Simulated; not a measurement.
Input:

Input:
```yaml
crystal:
  lattice:
    - [4.4533406082, 0.0, 0.0]
    - [0.0, 2.7184713029, 0.0]
    - [0.0, 0.0, 4.9148350716]
  atoms:
    - { symbol: Mo, position: [0.25, 0.0, 0.1635304237] }
    - { symbol: Mo, position: [0.75, 0.0, 0.8364695763] }
    - { symbol: Pt, position: [0.25, 0.5, 0.6642054199] }
    - { symbol: Pt, position: [0.75, 0.5, 0.3357945801] }
kpoints:
  mp_grid: { grid: [9, 15, 8] }
  band_path:
    path:
      - [[0.0, 0.0, 0.0], [0.5, 0.0, 0.0], [0.5, 0.5, 0.0], [0.0, 0.5, 0.0], [0.0, 0.0, 0.0], [0.0, 0.0, 0.5], [0.5, 0.0, 0.5], [0.5, 0.5, 0.5], [0.0, 0.5, 0.5], [0.0, 0.0, 0.5]]  # Γ-X-S-Y-Γ-Z-U-R-T-Z
      - [[0.5, 0.0, 0.0], [0.5, 0.0, 0.5]]  # X-U
      - [[0.0, 0.5, 0.0], [0.0, 0.5, 0.5]]  # Y-T
      - [[0.5, 0.5, 0.0], [0.5, 0.5, 0.5]]  # S-R
    npoints: 9
basis: { xc_grid: 2 }
hamiltonian:
  xc: pbesol
  pseudopotentials: { kind: paw }
scf:
  n_extra_bands: 8
  convergence: { dr2_threshold: 0.0000000001 }
  occupations: { method: gaussian, width: 0.1 }
checkpoint: { write: metal.run }
output:
  forces: true
  stress: true
  eigenvalues: true
  cutoff_correction: 700 eV
  dos:
    e_range: [-15.0, 12.0]
    de: 0.05
    nscf_kmesh: { grid: [14, 23, 13] }
    projected: { site_lists: { cell: [Mo, Pt] } }
```

Output (shortened):

```
Pseudopotential: Mo, paw, valence charge 14
Pseudopotential: Pt, paw, valence charge 18
Functional definition: PBEsol
Crystal: 4 atoms, lattice volume = 59.500 Å³
Basis set: ecut = 420 eV, 1179 PW (Γ), exchange–correlation on 60×40×72 points (8 copies of the dense FFT grid, shifted against one another)
Bands: 40, of which v1, the nominal top of the filled ones, is band 32 counted from 1 (31 counted from 0)
Symmetry: 8 space group operations
Space group: Pmma (ITA 51), of the structure as read, at distance tolerance 3.9e-5 Å
k-points: 200 of 1080
SCF iter   1: F=—  HF=-34564.042186 eV  |F-HF|=—  |Δ(HF+E_count)|=         —  Δρ=1.36e-2  dr2=1.32e-1  ethr=1.77e-3  ⟨swp⟩=5.4  Hψ=28254  notcnv=0
preconditioner: auto → Kerker (q_TF=auto, 2.762 Å⁻¹)
SCF iter   2: F=—  HF=-34564.028843 eV  |F-HF|=—  |Δ(HF+E_count)|=   1.33e-2  Δρ=6.66e-3  dr2=3.08e-2  ethr=2.06e-4  ⟨swp⟩=1.0  Hψ=9600  notcnv=0
SCF iter   3: F=—  HF=-34564.024981 eV  |F-HF|=—  |Δ(HF+E_count)|=   3.86e-3  Δρ=1.01e-3  dr2=4.14e-4  ethr=4.81e-5  ⟨swp⟩=2.1  Hψ=9326  notcnv=0
SCF iter   4: F=—  HF=-34564.024949 eV  |F-HF|=—  |Δ(HF+E_count)|=   3.19e-5  Δρ=1.53e-4  dr2=2.75e-5  ethr=6.47e-7  ⟨swp⟩=2.6  Hψ=13279  notcnv=0
SCF iter   5: F=—  HF=-34564.024930 eV  |F-HF|=—  |Δ(HF+E_count)|=   1.89e-5  Δρ=3.74e-5  dr2=6.88e-7  ethr=4.30e-8  ⟨swp⟩=1.5  Hψ=7815  notcnv=0
SCF iter   6: F=—  HF=-34564.024929 eV  |F-HF|=—  |Δ(HF+E_count)|=   9.31e-7  Δρ=9.09e-6  dr2=4.92e-8  ethr=1.07e-9  ⟨swp⟩=2.5  Hψ=11228  notcnv=0
SCF iter   7: F=—  HF=-34564.024929 eV  |F-HF|=—  |Δ(HF+E_count)|=   1.16e-8  Δρ=1.78e-6  dr2=2.08e-9  ethr=7.69e-11  ⟨swp⟩=2.0  Hψ=10712  notcnv=0
SCF iter   8: F=—  HF=-34564.024929 eV  |F-HF|=—  |Δ(HF+E_count)|=  4.66e-10  Δρ=3.92e-7  dr2=1.51e-10  ethr=3.25e-12  ⟨swp⟩=2.0  Hψ=10761  notcnv=0
SCF iter   9: F=-34564.024929 eV  HF=-34564.024929 eV  |F-HF|=1.46e-11  |Δ(HF+E_count)|=  4.37e-11  Δρ=8.07e-8  dr2=3.86e-12  ethr=1.00e-12  ⟨swp⟩=7.7  Hψ=28319  notcnv=0
SCF 1 converged in 9 iterations: F = -34564.024929 eV  dr2 = 3.86e-12
NSCF: frozen V_eff on 112 k-points
NSCF: frozen V_eff on 672 k-points
SCF converged after 9 iterations
Free energy (F): -34564.024929 eV
Harris-Foulkes:  -34564.024929 eV  (|F-HF|=1.46e-11)
Internal energy: -34564.009907 eV  (E = F + TS)
E sigma→0 (E₀):  -34564.017418 eV
Entropy (-TS):   -0.015022 eV (-3.756 meV/atom)
Estimated correction to a cutoff of 700 eV: -0.005310 eV
Fermi energy:    23.219891 eV
--- Per-component energies (eV) ---
  E_band       = -346.682279
  E_kinetic    = 2160.624103
  E_local      = -4515.213505  (includes V_loc(G=0)·N_el)
  E_nonlocal   = 690.393055
  E_hartree    = 1627.610177
  E_xc         = -888.669954
  E_vxc        = -1065.968960  (∫ρ·V_xc dr)
  E_paw        = -24919.233682  (= ΣΔE_a)
  E_vpaw       = -871.737787  (= ΣTr[D̂ρ^β])
  E_aug_tail   = 0.000431  (compensation charges beyond the density's cutoff)
  E_ewald      = -8720.513092
  E_core_change = 0.992561  (= ΣΔE_core)
  E_smearing   = -0.015022  (= −TS)
  E_closure    =  0.000000  (closes the sum)
  Σ components = -34564.024929   (vs F -34564.024929, Δ=0.00e0)
  [band-id]    e_kinetic+e_local+e_nonlocal+2·e_hartree+e_vxc+e_vpaw+e_augmentation_tail = -346.682310   (vs E_band -346.682279, Δ=-3.06e-5)
--- Forces (eV/Å), atoms counted from 1 ---
  atom   1  Mo     0.00000000     0.00000000     0.00027506
  atom   2  Mo     0.00000000     0.00000000    -0.00027506
  atom   3  Pt     0.00000000     0.00000000    -0.00015060
  atom   4  Pt     0.00000000     0.00000000     0.00015060
  max |Σ_I F_I| component: 0.0 eV/Å
--- Stress (GPa, compression-positive) ---
        0.004253       0.000000       0.000000
        0.000000       0.004582       0.000000
        0.000000       0.000000       0.001229
  P = ⅓ Tr σ = 0.0034 GPa (0.034 kbar)
--- Band table (eV; the first three rows and the last of 200) ---
  k-point 0: bands = ["-76.1421", "-76.1295", "-37.9471", "-37.8392", "-30.4100", "-30.3344", "-30.2558", "-30.2374", "-30.1584", "-30.1355", "-12.2722", "-12.1729", "-11.9193", "-11.7051", "-11.5201", "-11.4386", "13.6476", "15.8661", "16.3248", "16.9080", …
  k-point 1: bands = ["-76.1421", "-76.1295", "-37.9473", "-37.8393", "-30.4098", "-30.3339", "-30.2551", "-30.2375", "-30.1584", "-30.1355", "-12.2720", "-12.1735", "-11.9239", "-11.7054", "-11.5204", "-11.4386", "13.7764", "15.9365", "16.3784", "16.9249", …
  k-point 2: bands = ["-76.1421", "-76.1295", "-37.9479", "-37.8396", "-30.4094", "-30.3327", "-30.2535", "-30.2380", "-30.1583", "-30.1356", "-12.2717", "-12.1749", "-11.9353", "-11.7061", "-11.5211", "-11.4386", "14.1362", "16.0693", "16.5327", "16.9823", …
  k-point 199: bands = ["-76.1223", "-76.1201", "-37.7847", "-37.7668", "-30.4552", "-30.4499", "-30.3577", "-30.3454", "-30.2085", "-30.2045", "-12.4546", "-12.4341", "-12.1476", "-12.1299", "-11.6912", "-11.6548", "16.1926", "16.2623", "16.4618", "16.5619", …
```

Cost: around 70 core-seconds (rough) on shared cores.

The workflow started from a Materials Project entry (that database holds measured and hypothetical structures alike); the Crystallography Open Database copy checked does not list it. With Mo and Pt taken as one species the cell is close to the higher symmetry P6_3/mmc, so it may be an ordered model of a mixed-site phase. Its standing as an ambient phase is unchecked. The cell was relaxed with PBEsol under the symmetry of its start; its stability against distortions is not shown here. No spin polarisation was allowed. Scalar-relativistic: spin–orbit coupling is off unless named, which matters more the heavier the elements.

Potentials: the later of the program's two PAW sets.

The program is a plane-wave DFT code.
